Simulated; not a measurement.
TiC:
```
CELL_PARAMETERS angstrom
      0.00000     2.13040     2.13040
      2.13040     0.00000     2.13040
      2.13040     2.13040     0.00000
ATOMIC_POSITIONS crystal
  Ti 0.00000 0.00000 0.00000
  C  0.50000 0.50000 0.50000
```

Relaxed with LDA. Special points in fractions of this cell's reciprocal vectors: Γ (0.000, 0.000, 0.000); X (0.500, 0.000, 0.500); U (0.625, 0.250, 0.625); K (0.375, 0.375, 0.750); L (0.500, 0.500, 0.500); W (0.500, 0.250, 0.750).

Task: List the band energies nearest the Fermi level at these points for DFT-LDA with PAW potentials.

Result: In eV from the Fermi level; about four levels below and three above (degenerate sets whole), none deeper than 8.9 eV; points with the same levels are listed once.

| k | below | above |
|---|---|---|
| Γ | – | 0.68 0.68 0.68 |
| X | -3.38 -1.80 | 0.06 0.06 2.94 |
| U | -3.57 -3.36 -1.76 | 1.54 3.34 4.08 |
| L | -8.64 -6.03 -3.04 -3.04 | 3.10 3.10 4.38 |
| W | -3.19 -3.19 -2.79 | 2.96 2.96 3.76 |

Space group Fm-3m (rock salt). The cell was relaxed with LDA under the symmetry of its start. No spin polarisation was allowed.

Potentials: the earlier of the program's two PAW sets. The files were generated under PBE; for other functionals the program regenerates the frozen cores, and for LDA and PBEsol the local potential too.
